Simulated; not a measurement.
The relaxed structure here is a generated cell of P: the first start was made by placing the elements on the sites of a structure type, and the end was not matched to a known phase here, so it may be hypothetical. Known forms of P include space group No. 64.

One stationary structure of P. All values below come from PBEsol (plane waves to 420 eV, PAW, scalar-relativistic).

```cif
data_P2
_chemical_formula_sum 'P2'
_space_group_name_H-M_alt 'P 1'
_space_group_IT_number 1
_cell_length_a 3.80005
_cell_length_b 3.80005
_cell_length_c 3.80005
_cell_angle_alpha 60.000
_cell_angle_beta 60.000
_cell_angle_gamma 60.000
loop_
_space_group_symop_operation_xyz
  'x, y, z'
loop_
_atom_site_label
_atom_site_type_symbol
_atom_site_fract_x
_atom_site_fract_y
_atom_site_fract_z
_atom_site_occupancy
P1 P 0.75000 0.75000 0.75000 1
P2 P 0.50000 0.50000 0.50000 1
```

Q: Determine the symmetry and give the standard cell with its independent sites.

A: Space group Fd-3m, origin choice 1 (No. 227); a = b = c = 5.3741 Å, α = β = γ = 90.00°

```
atom  site  symmetry       x       y       z
----  ----  --------  ------  ------  ------
P       8a      -43m  0.0000  0.0000  0.0000
```

This is the diamond type.

Q: Give the shortest distances between elements (the closest pairs, up to four, under 3.6 Å).

A: P–P 2.33 Å.

| Quantity | Result |
|---|---|
| Volume per atom | 19.40 Å³ |
| Band gap | zero (metallic) |
| Density of states at the Fermi level | about 0.68 states/eV/atom (0.05 eV Fermi–Dirac broadening, 15×15×15 k-mesh) |

No spin polarisation in the result.

The run could not lose the symmetry of its start: the end is stationary, and may be a saddle point rather than a minimum.

All atoms sit on sites fixed by symmetry, so only the cell could relax.
